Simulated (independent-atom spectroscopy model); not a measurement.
X-ray reflectivity of CuO / Al₂O₃

Model calculation of the specular X-ray reflectivity by Parratt recursion with Névot-Croce roughness and Henke factors; no beam divergence or background; θ is the grazing angle of incidence, not 2θ. Photon energy 6930.3 eV; layers from the top.

```
layer  density (g/cm³)  thickness (nm)  roughness of its top (nm)
  CuO              5.5            3.96                       0.99
Al₂O₃             3.95       substrate                       0.38
```

```tsv
θ (°)	log₁₀ R
0.1	-0.01
0.15	-0.01
0.2	-0.01
0.25	-0.02
0.3	-0.03
0.35	-0.47
0.4	-0.93
0.45	-1.22
0.5	-1.45
0.55	-1.65
0.6	-1.84
0.65	-2.02
0.7	-2.19
0.75	-2.37
0.8	-2.54
0.85	-2.72
0.9	-2.91
0.95	-3.10
1	-3.31
1.05	-3.53
1.1	-3.77
1.15	-4.03
1.2	-4.33
1.25	-4.66
1.3	-5.04
1.35	-5.40
1.4	-5.55
1.45	-5.45
1.5	-5.32
1.55	-5.22
1.6	-5.16
1.65	-5.14
1.7	-5.15
1.75	-5.17
1.8	-5.22
1.85	-5.28
1.9	-5.35
1.95	-5.44
2	-5.53
2.05	-5.63
2.1	-5.74
2.15	-5.85
2.2	-5.96
2.25	-6.07
2.3	-6.18
2.35	-6.28
2.4	-6.36
2.45	-6.44
2.5	-6.51
2.55	-6.56
```

The reflectivity stays below one half from 0.35° on. Away from its ends the grid shows 1 minimum deeper than 0.02 in log₁₀ R, and log₁₀ R is -6.6 at 2.55°.
